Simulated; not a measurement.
AgBr (rock salt, Fm-3m) at seven volumes, HSE06 (plane waves, PAW), scaled uniformly. One row is withheld.

```tsv
V (Å³/atom)	P (GPa)	gap on the k-mesh (eV)
22.542	4.70	2.02
23.285	2.82	2.02
24.028	1.28	2.03
24.771	0.00	2.04
25.514	?	?
26.257	-1.92	2.07
27.001	-2.64	2.08
```

Task: Fit the shown pressures and predict the withheld one.

Result: P = (3/2)B₀(x^(7/2) − x^(5/2))[1 + (3/4)(B′ − 4)(x − 1)] with x = (V₀/V)^(2/3). Least squares on the six rows gives V₀ = 24.771 Å³/atom, B₀ = 38.6 GPa, B′ = 5.40. At V = 25.514, x = 0.9805 and P = -1.05 GPa. The run itself gave -1.05 GPa.

Task: Do the same for the gap.

Result: A parabola in y = ln(V/V₀) gives E_g = 2.04 + (0.4)y + (1)y² eV; at y = 0.0296 that is 2.05 eV. The run gave 2.05 eV.

The cell was relaxed with HSE06 under the symmetry of its start. The run is not spin-polarised. Spin–orbit coupling is left out wherever it is not named.

Potentials: the later of the program's two PAW sets.
